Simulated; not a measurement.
According to the unnamed program at the PBE level (PAW), SiS2 in the tetragonal phase (I-42d; Si on 4a, S on 8d) relaxes to a = 5.652 Å, c = 8.716 Å. Si has 4 nearest neighbours from 2.15 Å (tetrahedral); S has 2 nearest neighbours from 2.15 Å (bent). Its formation energy from the elements is -0.63 eV/atom, with no fitted shifts.

It is gapped at this level: 3.26 eV (indirect). Electrons at the band edge weigh 0.45, 0.64, 0.69 mₑ (principal values). The hole mass is 1.1, 1.1, 1.7 mₑ (principal values).

An equation-of-state fit gives a bulk modulus of 23.6 GPa.

The first step of the workflow began from a Materials Project structure, measured or hypothetical; the Crystallography Open Database files this formula in space group No. 122, but the cells were not matched. Its standing as an ambient phase is unchecked. Symmetry was held in the PBE relaxation; its stability against distortions is not shown here. The references are the lowest solids computed at this level, not always the standard phases.

Potentials: the later of the program's two PAW sets.
